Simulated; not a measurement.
Relaxation of a randomly generated symmetric cell of NiO (space group No. 141); 8 atoms in the cell, which starts as I4₁/amd, origin choice 1 (No. 141), tI16; a = b = 6.4101 Å, c = 4.5323 Å, α = β = γ = 90.00°. Method: PBE (plane waves to 420 eV, PAW, scalar-relativistic). Γ-centred k-mesh 6×6×6 on the run's cell (coarser than for final values), Fermi–Dirac smearing 0.05 eV. This is the first round of the run. Spin-polarised start, with parallel moments on Ni.

The optimiser's lines from the output (shortened; P is positive under compression):

```
relax step   1: F+E_penalty+E_count = -25614.12645125 eV  Δ(F+E_penalty+E_count) = +0.000e0 eV  max|allowed force component| = 4.685e-28 eV/Å  Δτ_max = 0.0000 Å  P = -20.066 GPa  Ω = 93.116 Å³  (16 SCF iters, dr2 threshold 1.00e-7 eV, accepted)
relax step   2: F+E_penalty+E_count = -25615.41233919 eV  Δ(F+E_penalty+E_count) = -1.286e0 eV  max|allowed force component| = 1.686e-28 eV/Å  Δτ_max = 0.0000 Å  P = -15.442 GPa  Ω = 87.021 Å³  (10 SCF iters, dr2 threshold 8.00e-7 eV, accepted)
relax step   3: F+E_penalty+E_count = -25616.60372629 eV  Δ(F+E_penalty+E_count) = -1.191e0 eV  max|allowed force component| = 1.540e-28 eV/Å  Δτ_max = 0.0000 Å  P = -10.012 GPa  Ω = 82.601 Å³  (10 SCF iters, dr2 threshold 8.00e-7 eV, accepted)
relax step   4: F+E_penalty+E_count = -25617.68665001 eV  Δ(F+E_penalty+E_count) = -1.083e0 eV  max|allowed force component| = 4.084e-28 eV/Å  Δτ_max = 0.0000 Å  P = -1.531 GPa  Ω = 79.361 Å³  (10 SCF iters, dr2 threshold 8.00e-7 eV, accepted)
relax step   5: F+E_penalty+E_count = -25618.98129110 eV  Δ(F+E_penalty+E_count) = -1.295e0 eV  max|allowed force component| = 7.657e-28 eV/Å  Δτ_max = 0.0000 Å  P = +4.808 GPa  Ω = 80.390 Å³  (10 SCF iters, dr2 threshold 8.00e-7 eV, accepted)
relax step   6: F+E_penalty+E_count = -25619.67299011 eV  Δ(F+E_penalty+E_count) = -6.917e-1 eV  max|allowed force component| = 4.188e-28 eV/Å  Δτ_max = 0.0000 Å  P = +16.030 GPa  Ω = 82.660 Å³  (11 SCF iters, dr2 threshold 8.00e-7 eV, accepted)
relax step   7: F+E_penalty+E_count = -25619.99940393 eV  Δ(F+E_penalty+E_count) = -3.264e-1 eV  max|allowed force component| = 1.325e-28 eV/Å  Δτ_max = 0.0000 Å  P = +3.042 GPa  Ω = 88.964 Å³  (10 SCF iters, dr2 threshold 8.00e-7 eV, accepted)
relax step   8: F+E_penalty+E_count = -25620.01508990 eV  Δ(F+E_penalty+E_count) = -1.569e-2 eV  max|allowed force component| = 4.055e-28 eV/Å  Δτ_max = 0.0000 Å  P = -0.642 GPa  Ω = 91.851 Å³  (8 SCF iters, dr2 threshold 8.00e-7 eV, accepted)
relax step   9: F+E_penalty+E_count = -25620.01778640 eV  Δ(F+E_penalty+E_count) = -2.696e-3 eV  max|allowed force component| = 2.027e-28 eV/Å  Δτ_max = 0.0000 Å  P = +0.011 GPa  Ω = 91.296 Å³  (6 SCF iters, dr2 threshold 8.00e-7 eV, accepted)
relax step  10: F+E_penalty+E_count = -25620.24589760 eV  Δ(F+E_penalty+E_count) = -2.281e-1 eV  max|allowed force component| = 1.793e-28 eV/Å  Δτ_max = 0.0000 Å  P = +3.605 GPa  Ω = 91.296 Å³  stress off target by 5.49e0 GPa  SCF on the basis re-selected at this cell (its energy is not comparable with the rows above)  (14 SCF iters)
relax step  11: F+E_penalty+E_count = -25620.33875520 eV  Δ(F+E_penalty+E_count) = -9.286e-2 eV  max|allowed force component| = 4.577e-28 eV/Å  Δτ_max = 0.0000 Å  P = +1.895 GPa  Ω = 94.794 Å³  (9 SCF iters, dr2 threshold 8.00e-7 eV, accepted)
relax step  12: F+E_penalty+E_count = -25620.39760733 eV  Δ(F+E_penalty+E_count) = -5.885e-2 eV  max|allowed force component| = 2.919e-28 eV/Å  Δτ_max = 0.0000 Å  P = -1.060 GPa  Ω = 99.375 Å³  (13 SCF iters, dr2 threshold 8.00e-7 eV, accepted)
relax step  13: F+E_penalty+E_count = -25620.43508970 eV  Δ(F+E_penalty+E_count) = -3.748e-2 eV  max|allowed force component| = 4.060e-28 eV/Å  Δτ_max = 0.0000 Å  P = +0.835 GPa  Ω = 105.327 Å³  (10 SCF iters, dr2 threshold 8.00e-7 eV, accepted)
relax step  14: F+E_penalty+E_count = -25620.46013330 eV  Δ(F+E_penalty+E_count) = -2.504e-2 eV  max|allowed force component| = 5.360e-28 eV/Å  Δτ_max = 0.0000 Å  P = -0.452 GPa  Ω = 102.675 Å³  (11 SCF iters, dr2 threshold 8.00e-7 eV, accepted)
relax step  15: F+E_penalty+E_count = -25620.46112715 eV  Δ(F+E_penalty+E_count) = -9.939e-4 eV  max|allowed force component| = 2.895e-28 eV/Å  Δτ_max = 0.0000 Å  P = -0.044 GPa  Ω = 103.478 Å³  (9 SCF iters, dr2 threshold 8.00e-7 eV, accepted)
relax step  16: F+E_penalty+E_count = -25620.46150682 eV  Δ(F+E_penalty+E_count) = -3.797e-4 eV  max|allowed force component| = 5.414e-28 eV/Å  Δτ_max = 0.0000 Å  P = -0.068 GPa  Ω = 103.341 Å³  (8 SCF iters, dr2 threshold 3.59e-8 eV, accepted)
relax step  17: F+E_penalty+E_count = -25620.46167081 eV  Δ(F+E_penalty+E_count) = -1.640e-4 eV  max|allowed force component| = 7.136e-28 eV/Å  Δτ_max = 0.0000 Å  P = -0.001 GPa  Ω = 103.269 Å³  (9 SCF iters, dr2 threshold 3.69e-8 eV, accepted)
relax step  18: F+E_penalty+E_count = -25620.54594676 eV  Δ(F+E_penalty+E_count) = -8.428e-2 eV  max|allowed force component| = 8.401e-28 eV/Å  Δτ_max = 0.0000 Å  P = +1.301 GPa  Ω = 103.269 Å³  stress off target by 1.81e0 GPa  SCF on the basis re-selected at this cell (its energy is not comparable with the rows above)  (14 SCF iters)
relax step  19: F+E_penalty+E_count = -25620.56709292 eV  Δ(F+E_penalty+E_count) = -2.115e-2 eV  max|allowed force component| = 4.080e-28 eV/Å  Δτ_max = 0.0000 Å  P = +0.754 GPa  Ω = 106.579 Å³  (8 SCF iters, dr2 threshold 8.00e-7 eV, accepted)
relax step  20: F+E_penalty+E_count = -25620.56678370 eV  Δ(F+E_penalty+E_count) = +3.092e-4 eV  max|allowed force component| = 6.340e-28 eV/Å  Δτ_max = 0.0000 Å  P = +0.158 GPa  Ω = 110.033 Å³  (8 SCF iters, dr2 threshold 8.00e-7 eV, accepted)
relax step  21: F+E_penalty+E_count = -25620.56518127 eV  Δ(F+E_penalty+E_count) = +1.602e-3 eV  max|allowed force component| = 1.605e-28 eV/Å  Δτ_max = 0.0000 Å  P = +0.001 GPa  Ω = 110.500 Å³  (8 SCF iters, dr2 threshold 1.61e-7 eV, accepted)
relax step  22: F+E_penalty+E_count = -25620.58947106 eV  Δ(F+E_penalty+E_count) = -2.429e-2 eV  max|allowed force component| = 2.190e-28 eV/Å  Δτ_max = 0.0000 Å  P = +0.057 GPa  Ω = 110.500 Å³  stress off target by 1.74e-1 GPa  SCF on the basis re-selected at this cell (its energy is not comparable with the rows above)  (15 SCF iters)
relax step  23: F+E_penalty+E_count = -25620.58837780 eV  Δ(F+E_penalty+E_count) = +1.093e-3 eV  max|allowed force component| = 1.879e-28 eV/Å  Δτ_max = 0.0000 Å  P = +0.038 GPa  Ω = 111.350 Å³  (9 SCF iters, dr2 threshold 7.60e-8 eV, accepted)
relax step  24: F+E_penalty+E_count = -25620.58785009 eV  Δ(F+E_penalty+E_count) = +5.277e-4 eV  max|allowed force component| = 5.171e-28 eV/Å  Δτ_max = 0.0000 Å  P = -0.006 GPa  Ω = 111.610 Å³  (8 SCF iters, dr2 threshold 4.37e-9 eV, accepted)
relax step  25: F+E_penalty+E_count = -25620.58999929 eV  Δ(F+E_penalty+E_count) = -2.149e-3 eV  max|allowed force component| = 5.815e-28 eV/Å  Δτ_max = 0.0000 Å  P = -0.005 GPa  Ω = 111.610 Å³  stress off target by 2.22e-2 GPa  SCF on the basis re-selected at this cell (its energy is not comparable with the rows above)  (10 SCF iters)
relax step  26: F+E_penalty+E_count = -25620.58995128 eV  Δ(F+E_penalty+E_count) = +4.801e-5 eV  max|allowed force component| = 2.489e-28 eV/Å  Δτ_max = 0.0000 Å  P = +0.000 GPa  Ω = 111.635 Å³  (8 SCF iters, dr2 threshold 1.23e-9 eV, accepted)
relax step  27: F+E_penalty+E_count = -25620.59002614 eV  Δ(F+E_penalty+E_count) = -7.486e-5 eV  max|allowed force component| = 2.181e-28 eV/Å  Δτ_max = 0.0000 Å  P = +0.000 GPa  Ω = 111.635 Å³  stress off target by 2.96e-4 GPa  SCF on the basis re-selected at this cell (its energy is not comparable with the rows above)  (8 SCF iters)
```

From the first to the last row the energy changes by -0.81 eV/atom and the volume by +19.9 %. The last row is marked as not comparable with the walk above it, whose basis was carried along; it does compare with step 1, since both stand on a basis selected at the nominal cutoff for their own cell.

Energy and pressure jump between steps 9 and 10 at one geometry, where the plane-wave basis was selected anew. While the cell walks, the set of plane waves is carried along, so its effective cutoff drifts with the strain; re-selecting it at 420 eV moved the energy by -0.029 eV/atom and the pressure by 3.6 GPa. Only step 1 and rows on a re-selected basis compare with each other.

Later rounds, restarted from the end of this one on a renewed k-mesh, logged 10 more steps and released under 0.01 eV/atom more. The final structure after all rounds: I4₁/amd, origin choice 1 (No. 141), tI16; a = b = 8.149 Å, c = 3.372 Å, α = β = γ = 90.00°. Between re-selections the logged energies stand on a plane-wave basis carried along with the cell. No spin polarisation in the result: the starting moments vanished. A magnetic state may lie lower. Real NiO is an antiferromagnetic insulator. The d or f electrons are treated with no Hubbard U. A magnetic insulating state can be missed without it.

The run could not lose the symmetry of its start, so the end can be a saddle point.

All atoms sit on sites fixed by symmetry, so only the cell could relax.

The relaxed structure here is a generated cell of NiO: the first start was made by a random draw of sites in a space group, and the end was not matched to a known phase here, so it may be hypothetical. Known forms of NiO include space group No. 225.
